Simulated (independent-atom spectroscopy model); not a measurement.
X-ray reflectivity of CdTe / GaAs / Ni / InP

Model calculation of the specular X-ray reflectivity by Parratt recursion with Névot-Croce roughness and Henke factors; no beam divergence or background; θ is the grazing angle of incidence, not 2θ. Photon energy 6930.3 eV; layers from the top.

```
layer  density (g/cm³)  thickness (nm)  roughness of its top (nm)
 CdTe             5.36            9.37                       0.69
 GaAs             4.64            19.1                       0.62
   Ni             8.45            24.7                       0.16
  InP             4.81       substrate                       0.13
```

(θ (°), log₁₀ R): (0.070, -0.03), (0.090, -0.03), (0.110, -0.04), (0.130, -0.05), (0.150, -0.06), (0.170, -0.07), (0.190, -0.08), (0.210, -0.09), (0.230, -0.11), (0.250, -0.13), (0.270, -0.15), (0.290, -0.18), (0.310, -0.22), (0.330, -0.30), (0.350, -0.52), (0.370, -1.56), (0.390, -0.32), (0.410, -0.40), (0.430, -0.75), (0.450, -1.08), (0.470, -0.50), (0.490, -0.70), (0.510, -1.23), (0.530, -1.08), (0.550, -1.58), (0.570, -2.03), (0.590, -1.53), (0.610, -1.74), (0.630, -2.03), (0.650, -1.66), (0.670, -1.62), (0.690, -2.01), (0.710, -2.62), (0.730, -2.20), (0.750, -2.15), (0.770, -2.49), (0.790, -2.43), (0.810, -2.10), (0.830, -2.09), (0.850, -2.49), (0.870, -3.21), (0.890, -2.61), (0.910, -2.39), (0.930, -2.56), (0.950, -2.89), (0.970, -2.66), (0.990, -2.45), (1.010, -2.54), (1.030, -2.99), (1.050, -3.36)

The reflectivity stays below one half from 0.35° on. Away from its ends the grid shows 9 minima deeper than 0.02 in log₁₀ R, and log₁₀ R is -3.4 at 1.05°.
